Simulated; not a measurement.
A starting guess for BeSe:

```yaml
crystal:
  lattice:
    - [2.82430, 0.00000, 0.00000]
    - [0.00000, 2.82430, 0.00000]
    - [0.00000, 0.00000, 2.82430]
  atoms:
    - { symbol: Be, position: [0.00000, 0.00000, 0.00000] }
    - { symbol: Se, position: [0.50000, 0.50000, 0.50000] }
```

Q: What pressure does plane-wave PAW PBE find here?

A: 35.7 GPa.

Q: Cell and atoms are relaxed under the start's symmetry. What changes?

A: The volume grows by 32.9 % and the energy changes by -330 meV/atom; space group Pm-3m. Structure at the end of this first relaxation, on a coarse k-mesh:
```yaml
crystal:
  lattice:
    - [3.10491, 0.00000, 0.00000]
    - [0.00000, 3.10491, 0.00000]
    - [0.00000, 0.00000, 3.10491]
  atoms:
    - { symbol: Be, position: [0.00000, 0.00000, 0.00000] }
    - { symbol: Se, position: [0.50000, 0.50000, 0.50000] }
```

The cell is a constructed one: a structure type filled with these elements; neither database checked (COD, Materials Project) lists it. COD files the formula under space group No. 216, so this cell is another polymorph or a model. Whether it is the stable phase at ambient conditions was not checked. The cell was relaxed with PBE under the symmetry of its start; its stability against distortions is not shown here.

Potentials: the later of the program's two PAW sets.
